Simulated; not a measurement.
Given:

MgTe:
```cif
data_Mg2Te2
_chemical_formula_sum 'Mg2 Te2'
_space_group_name_H-M_alt 'P 1'
_space_group_IT_number 1
_cell_length_a 4.17903
_cell_length_b 4.17903
_cell_length_c 6.81447
_cell_angle_alpha 90.000
_cell_angle_beta 90.000
_cell_angle_gamma 120.000
loop_
_space_group_symop_operation_xyz
  'x, y, z'
loop_
_atom_site_label
_atom_site_type_symbol
_atom_site_fract_x
_atom_site_fract_y
_atom_site_fract_z
_atom_site_occupancy
Mg1 Mg 0.00000 0.00000 0.50000 1
Mg2 Mg 0.00000 0.00000 0.00000 1
Te1 Te 0.33333 0.66667 0.25000 1
Te2 Te 0.66667 0.33333 0.75000 1
```

This is the PBEsol-relaxed structure.

All from PBEsol (plane waves, PAW), unless another level is named. Give the smallest direct gap on the standard path.

1.96 eV.

And the band gap?

0.84 eV (indirect).

Next, the hole effective mass with spin–orbit coupling?

0.12, 0.61, 0.61 mₑ (principal values).

Predict the gap with spin–orbit coupling.

0.59 eV.

And the hole effective mass?

0.10, 2.1, 2.1 mₑ (principal values).

Next, the valence-band maximum?

at Γ.

Space group P6_3/mmc (NiAs type). The workflow started from a Materials Project entry (that database holds measured and hypothetical structures alike); the Crystallography Open Database copy checked does not list it. COD files the formula under space group No. 186. Its standing as an ambient phase is unchecked. Symmetry was held in the PBEsol relaxation; whether a distortion lowers the energy is not shown. Spin–orbit coupling is left out wherever it is not named.

Potentials: the later of the program's two PAW sets.
